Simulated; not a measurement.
Sn in space group I4/mmm (No. 139; Sn on 8h) at seven volumes, PBEsol (plane waves, PAW), shape and atoms relaxed at each. One row is withheld.

| V (Å³/atom) | P (GPa) |
|---|---|
| 33.681 | 4.45 |
| 34.791 | 2.72 |
| 35.902 | 1.25 |
| 37.012 | 0.00 |
| 38.122 | -1.04 |
| 39.233 | -1.92 |
| 40.343 | ? |

### Question
Fit the shown pressures and predict the withheld one.

### Answer
Third-order Birch–Murnaghan: P = (3/2)B₀(x^(7/2) − x^(5/2))[1 + (3/4)(B′ − 4)(x − 1)] with x = (V₀/V)^(2/3). Least squares on the six rows gives V₀ = 37.020 Å³/atom, B₀ = 37.87 GPa, B′ = 4.61. At V = 40.343, x = 0.9443 and P = -2.67 GPa. The run itself gave -2.66 GPa.

This is a hypothetical form of tin, made by putting Sn on the sites of a known structure type, and computed without temperature. The cell was relaxed with PBEsol under the symmetry of its start; whether a distortion lowers the energy is not shown. The volume moved by 38 % from the start of the relaxation. Spin–orbit coupling is left out wherever it is not named.

Potentials: the earlier of the program's two PAW sets. The files were generated under PBE; for other functionals the program regenerates the frozen cores, and for LDA and PBEsol the local potential too.
